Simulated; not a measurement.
NbN:
```cif
data_NNb
_chemical_formula_sum 'Nb1 N1'
_space_group_name_H-M_alt 'P 1'
_space_group_IT_number 1
_cell_length_a 2.96128
_cell_length_b 2.96128
_cell_length_c 2.88241
_cell_angle_alpha 90.000
_cell_angle_beta 90.000
_cell_angle_gamma 120.000
loop_
_space_group_symop_operation_xyz
  'x, y, z'
loop_
_atom_site_label
_atom_site_type_symbol
_atom_site_fract_x
_atom_site_fract_y
_atom_site_fract_z
_atom_site_occupancy
Nb1 Nb 0.66667 0.33333 0.50000 1
N1 N 0.33333 0.66667 0.00000 1
```

Relaxed with PBE.

Task: Decompose the optical modes at the zone centre into irreducible representations, and say which are infrared and Raman allowed.

Result: Point group -6m2: Γ_opt = A2'' + E'. Infrared: A2'', E'. Raman: E'.

Task: Assign frequencies (DFPT, the unnamed program at the PBE level (PAW)).

Result: E' 506, A2'' 520 cm⁻¹.

Space group P-6m2. The first step of the workflow began from a Materials Project structure, measured or hypothetical; the Crystallography Open Database files this formula in space group No. 187, but the cells were not matched. It is not the phase usual at ambient conditions (space group No. 225). The cell was relaxed with PBE under the symmetry of its start; of distortions, only those at the zone centre were tested. The run is not spin-polarised. As this level gives no gap, phonon frequencies hold no LO–TO term and depend on the k-mesh and smearing (Fermi–Dirac, 0.1 eV here).

Potentials: the later of the program's two PAW sets.
